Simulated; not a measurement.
# Relaxing a structure of ZnCu

The start is a generated cell, ZnCu built in the AFLOW prototype AB_tI8_141_a_b ("40", as in NbP). The structure is fully relaxed (lattice and positions, P = 0) with PBE (plane waves to 420 eV, PAW, scalar-relativistic). The first steps use a coarse 15×15×15 k-mesh.

Starting cell:
```
CELL_PARAMETERS angstrom
     -1.55072     1.55072     5.30744
      1.55072    -1.55072     5.30744
      1.55072     1.55072    -5.30744
ATOMIC_POSITIONS crystal
  Zn 0.75000 0.25000 0.50000
  Zn 0.00000 0.00000 0.00000
  Cu 0.50000 0.50000 0.00000
  Cu 0.25000 0.75000 0.50000
```

How large is the pressure on the unrelaxed cell, and of which sign?

+31.6 GPa (positive: the cell is compressed).

How much energy is released per atom?

0.69 eV/atom.

How does the volume per atom move from start to end?

+2.2 %, from 12.76 to 13.04 Å³/atom.

Give the final cell and atomic positions.


```cif
data_Cu4Zn4
_chemical_formula_sum 'Zn4 Cu4'
_space_group_name_H-M_alt 'I41/amd :1'
_space_group_IT_number 141
_space_group_name_Hall 'I 4bw 2bw -1bw'
_cell_length_a 3.65655
_cell_length_b 3.65655
_cell_length_c 7.80214
_cell_angle_alpha 90.000
_cell_angle_beta 90.000
_cell_angle_gamma 90.000
loop_
_atom_site_label
_atom_site_type_symbol
_atom_site_symmetry_multiplicity
_atom_site_Wyckoff_symbol
_atom_site_fract_x
_atom_site_fract_y
_atom_site_fract_z
_atom_site_occupancy
Zn1 Zn 4 a 0.00000 0.00000 0.00000 1
Cu1 Cu 4 b 0.00000 0.00000 0.50000 1
```
(The calculation used a cell of 4 atoms; values per cell refer to that cell.)

The space group stays I4₁/amd (No. 141) (the run could not lower it), with 4 atoms in the primitive cell. Final values are on a 18×18×18 k-mesh of the relaxed cell. No spin polarisation in the result.

The run could not lose the symmetry of its start; a randomly shaken copy of 8 atoms returns to this structure.

All atoms sit on sites fixed by symmetry, so only the cell could relax.

The relaxed structure here is a generated cell of ZnCu: the first start was made by placing the elements on the sites of a structure type, and the end was not matched to a known phase here, so it may be hypothetical. Known forms of ZnCu include space group No. 221.
